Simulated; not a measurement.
Relaxed candidate structures of NbAs:

**A**
```xyz
4
Lattice="-1.7290 1.7290 5.8822 1.7290 -1.7290 5.8822 1.7290 1.7290 -5.8822" Properties=species:S:1:pos:R:3 pbc="T T T"
Nb     0.0000     0.0000     5.8717
Nb     1.7290     0.0000     2.9306
As     0.0000     0.0000    10.7866
As     0.0000     1.7290     1.9633
```

**B**
```
CELL_PARAMETERS angstrom
      2.94297     0.00000     0.00000
     -1.47148     2.54868     0.00000
      0.00000     0.00000     5.17854
ATOMIC_POSITIONS crystal
  As 0.00000 0.00000 0.50000
  Nb 0.00000 0.00000 0.00000
```

**C**
```
CELL_PARAMETERS angstrom
      0.00000     3.24870     3.24870
      3.24870     0.00000     3.24870
      3.24870     3.24870     0.00000
ATOMIC_POSITIONS crystal
  As 0.00000 0.00000 0.00000
  As 0.25000 0.25000 0.25000
  Nb 0.75000 0.75000 0.75000
  Nb 0.50000 0.50000 0.50000
```

**D**
```
CELL_PARAMETERS angstrom
      1.67744    -4.78630     0.00000
      1.67744     4.78630     0.00000
      0.00000     0.00000     4.46415
ATOMIC_POSITIONS crystal
  As 0.61991 0.38009 0.25000
  As 0.38009 0.61991 0.75000
  Nb 0.90843 0.09157 0.25000
  Nb 0.09157 0.90843 0.75000
```

**E**
```
NbAs
1.0
    3.20890     0.00000     0.00000
    0.00000     3.20890     0.00000
    0.00000     0.00000     3.20890
Nb As
1 1
Direct
  0.00000   0.00000   0.00000
  0.50000   0.50000   0.50000
```

**F**
```
NbAs
1.0
    3.70297     0.00000     0.00000
    0.00000     3.70297     0.00000
    0.00000     0.00000     2.78956
As Nb
1 1
Direct
  0.50000   0.50000   0.00000
  0.00000   0.00000   0.00000
```

Problem. Put the candidates in order of energy per atom, lowest first, for r2SCAN (plane waves to 500 eV, PAW, scalar-relativistic).

Solution. A (reference), D (+0.22 eV/atom), E (+0.32 eV/atom), C (+0.83 eV/atom), F (+0.90 eV/atom), B (+1.33 eV/atom)

Each run could gain symmetry but not lose that of its start, so entries can be saddle points. A has the TaAs-type structure (I4_1md) that NbAs really takes. The others are hypothetical cells, placed on structure types or drawn at random. Energies are at zero temperature and pressure, without zero-point motion. No spin polarisation in the result.
